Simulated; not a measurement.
A relaxation computed with an electronic-structure code, from input to last step.

```yaml
crystal:
  lattice:
    - [2.9160919029, 0.0, 0.0]
    - [0.0, 2.9160919029, 0.0]
    - [0.0, 0.0, 3.8221633155]
  atoms:
    - { symbol: Ge, position: [0.5, 0.5, 0.5] }
    - { symbol: Os, position: [0.0, 0.0, 0.0] }
basis:
  ecutwfc: 420
kpoints:
  mp_grid: { grid: [6, 6, 4] }
hamiltonian:
  xc: pbe
scf:
  occupations: { method: gaussian, width: 0.1 }
  lower_state_search: "off"
output:
  forces: true
  stress: true
  eigenvalues: true
relax:
  adjacent_minimum: "off"
  f_tol: 0.04
  max_steps: 70
  cell: { stress_tol: 0.4 }
```

```bash
dft run input.yaml --threads 1 --pin off --max-ram 2560MiB --backend cpu --events-out ev --progress --plain --runs-dir out
```

The calculation used an electronic-structure code, DFT PBE, scalar-relativistic, plane waves, PAW.

Of 8 frames 8 are shown, positions in Å and forces in eV/Å; the SCF threshold varies from step to step. Steps run on the plane waves of an earlier cell, with a Pulay correction in the pressure. The basis is chosen afresh for the last frame, the zero of the energies, and at times for earlier ones too; energy and pressure step there, also at an unchanged geometry.

```xyz
2
Lattice="2.9161 0.0000 0.0000 0.0000 2.9161 0.0000 0.0000 0.0000 3.8222" Properties=species:S:1:pos:R:3:forces:R:3 pbc="T T T" step=1 free_energy_over_end_meV_per_atom=428.11 pressure_GPa=-17.68
Ge    1.4580    1.4580    1.9111    0.0000    0.0000    0.0000
Os    0.0000    0.0000    0.0000    0.0000    0.0000    0.0000
2
Lattice="2.8654 0.0000 0.0000 0.0000 2.8654 0.0000 0.0000 0.0000 3.6328" Properties=species:S:1:pos:R:3:forces:R:3 pbc="T T T" step=2 free_energy_over_end_meV_per_atom=294.30 pressure_GPa=-3.96
Ge    1.4327    1.4327    1.8164    0.0000    0.0000    0.0000
Os    0.0000    0.0000    0.0000    0.0000    0.0000    0.0000
2
Lattice="2.9007 0.0000 0.0000 0.0000 2.9007 0.0000 0.0000 0.0000 3.4465" Properties=species:S:1:pos:R:3:forces:R:3 pbc="T T T" step=3 free_energy_over_end_meV_per_atom=205.61 pressure_GPa=0.46
Ge    1.4504    1.4504    1.7232    0.0000    0.0000    0.0000
Os    0.0000    0.0000    0.0000    0.0000    0.0000    0.0000
2
Lattice="2.9601 0.0000 0.0000 0.0000 2.9601 0.0000 0.0000 0.0000 3.2600" Properties=species:S:1:pos:R:3:forces:R:3 pbc="T T T" step=4 free_energy_over_end_meV_per_atom=81.29 pressure_GPa=1.49
Ge    1.4800    1.4800    1.6300    0.0000    0.0000    0.0000
Os    0.0000    0.0000    0.0000    0.0000    0.0000    0.0000
2
Lattice="3.0258 0.0000 0.0000 0.0000 3.0258 0.0000 0.0000 0.0000 3.0748" Properties=species:S:1:pos:R:3:forces:R:3 pbc="T T T" step=5 free_energy_over_end_meV_per_atom=3.69 pressure_GPa=3.60
Ge    1.5129    1.5129    1.5374    0.0000    0.0000    0.0000
Os    0.0000    0.0000    0.0000    0.0000    0.0000    0.0000
2
Lattice="3.0614 0.0000 0.0000 0.0000 3.0614 0.0000 0.0000 0.0000 3.0586" Properties=species:S:1:pos:R:3:forces:R:3 pbc="T T T" step=6 free_energy_over_end_meV_per_atom=-0.10 pressure_GPa=-0.99
Ge    1.5307    1.5307    1.5293    0.0000    0.0000    0.0000
Os    0.0000    0.0000    0.0000    0.0000    0.0000    0.0000
2
Lattice="3.0541 0.0000 0.0000 0.0000 3.0541 0.0000 0.0000 0.0000 3.0608" Properties=species:S:1:pos:R:3:forces:R:3 pbc="T T T" step=7 free_energy_over_end_meV_per_atom=-0.41 pressure_GPa=-0.01
Ge    1.5271    1.5271    1.5304    0.0000    0.0000    0.0000
Os    0.0000    0.0000    0.0000    0.0000    0.0000    0.0000
2
Lattice="3.0541 0.0000 0.0000 0.0000 3.0541 0.0000 0.0000 0.0000 3.0608" Properties=species:S:1:pos:R:3:forces:R:3 pbc="T T T" step=8 free_energy_over_end_meV_per_atom=0.00 pressure_GPa=0.00
Ge    1.5271    1.5271    1.5304    0.0000    0.0000    0.0000
Os    0.0000    0.0000    0.0000    0.0000    0.0000    0.0000
```

The start puts this composition into another compound's structure type, which needn't suit it. At the end the space group is Pm-3m (tolerance 0.05 Å).

It took 15 s on 1 thread of Intel(R) Xeon(R) Platinum 8259CL CPU @ 2.50GHz (Skylake/Cascade Lake), with other jobs on the host, peak memory 0.38 GiB.

The k mesh is coarse. Spin–orbit coupling is left out, which can shift energies with elements as heavy as these.